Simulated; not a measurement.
A plane-wave DFT run (scalar-relativistic PAW potentials unless the input names others): input and command.

```yaml
crystal:
  lattice:
    - [7.7455709411, 0.0, 0.0]
    - [0.0, 7.7455709411, 0.0]
    - [0.0, 0.0, 7.7455709411]
  atoms:
    - { symbol: Na, position: [0.0, 0.0, 0.0] }
    - { symbol: Na, position: [0.5, 0.5, 0.5] }
    - { symbol: Ba, position: [0.0, 0.5, 0.25] }
    - { symbol: Ba, position: [0.0, 0.5, 0.75] }
    - { symbol: Ba, position: [0.25, 0.0, 0.5] }
    - { symbol: Ba, position: [0.75, 0.0, 0.5] }
    - { symbol: Ba, position: [0.5, 0.75, 0.0] }
    - { symbol: Ba, position: [0.5, 0.25, 0.0] }
basis:
  ecutwfc: 420
kpoints:
  mp_grid: { grid: [6, 6, 6] }
hamiltonian:
  xc: pbe
  pseudopotentials: { kind: nc }
scf:
  occupations: { method: gaussian, width: 0.1 }
  max_iter: 100
output:
  forces: true
  eigenvalues: true
  stress: true
magnetization:
  spin_polarized: true
  spin_orbit: true
```

```bash
dft run input.yaml --threads 1 --pin off --max-ram 2560MiB --backend cpu --events-out ev --progress --plain --runs-dir out
```

What is wrong with this input?

The program refuses it, because of spin-orbit coupling on scalar files and without noncollinear: true (magnetization: not typed → {"spin_polarized": true, "spin_orbit": true}; hamiltonian.pseudopotentials: not typed → {"kind": "nc"}). Without those keys it is accepted.

Abridged log:
```
Error: 2 input errors — fix all and re-run
  1. inconsistent input (magnetization.spin_orbit, magnetization.noncollinear): true requires noncollinear: true — spin–orbit coupling acts on 2-spinor wavefunctions; set both flags
  2. inconsistent input (magnetization.spin_orbit, hamiltonian.pseudopotentials.kind): true requires a fully-relativistic hamiltonian.pseudopotentials.kind (nc_fr or paw_fr), or kind: all_electron without datasets and paw, which then solves Dirac's equation on LAPW. paw_fr resolves this project's PAW files (source: dft) by j as it reads them
```